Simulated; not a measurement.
With plane-wave PAW PBEsol, BaTi$_{2}$Te$_{2}$O in the tetragonal phase (P4/mmm; Ba on 1a, Ti on 2e, Te on 2h, O on 1b) relaxes to a = 4.072 Å, c = 7.957 Å. Ba has 8 nearest neighbours from 3.49 Å (cubic); O has 4 nearest neighbours from 2.04 Å (square planar). Its formation energy from the elements is -1585 meV/atom, with no fitted shifts.

Electronic character: metallic (no gap). Gap from PBEsol with spin–orbit coupling: none (metallic). The magnetic state found is non-magnetic (starting moments vanished).

An equation-of-state fit gives a bulk modulus of 69.1 GPa.

The start of the workflow was typed in or built on a structure type; neither database checked (COD, Materials Project) lists it. Whether it is the stable phase at ambient conditions was not checked. Symmetry was held in the PBEsol relaxation; whether a distortion lowers the energy is not shown. The workflow began spin-polarised and lost its moments. The compound may be a true metal, but semilocal functionals without U, or a wrong spin order, can also close a gap. The references are the lowest solids computed at this level, not always the standard phases (solids in place of the gases). Spin–orbit coupling is left out wherever it is not named.

Potentials: the earlier of the program's two PAW sets. The files were generated under PBE; for other functionals the program regenerates the frozen cores, and for LDA and PBEsol the local potential too.
